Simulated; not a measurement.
Ge$_{2}$Sb$_{2}$Te$_{5}$ (P-3m1), relaxed with r²SCAN+D4 (plane waves, PAW): a = 4.248 Å, b = 4.248 Å, c = 17.348 Å, α = 90.00°, β = 90.00°, γ = 120.00°.

- gap (eV) = 0.37
- ΔH_f (eV/atom) = -0.08
- electron conductivity mass (mₑ) = 0.094

**Question.** The same phase is relaxed and computed with PBE+D3(BJ) in the same code. What are the cell and these values now?

**Answer.** a = b = 4.232 Å, c = 16.873 Å, α = β = 90.00°, γ = 120.00°.

- gap (eV): 0.13
- ΔH_f (eV/atom): -0.12
- electron conductivity mass (mₑ): 0.081

Unstable at this level: Ge2Sb2Te5, P-3m1 (Pearson symbol hP9) with r²SCAN+D4. All cells were relaxed under the symmetry of their starts (and spin orders); stability against distortions was not tested throughout. Scalar-relativistic: spin–orbit coupling is off unless named, which matters more the heavier the elements.

Potentials: the earlier of the program's two PAW sets. The files were generated under PBE; for other functionals the program regenerates the frozen cores, and for LDA and PBEsol the local potential too.

The program is a plane-wave DFT code.

Formation energies count from the lowest solids of the elements computed at the same level, not from gases.
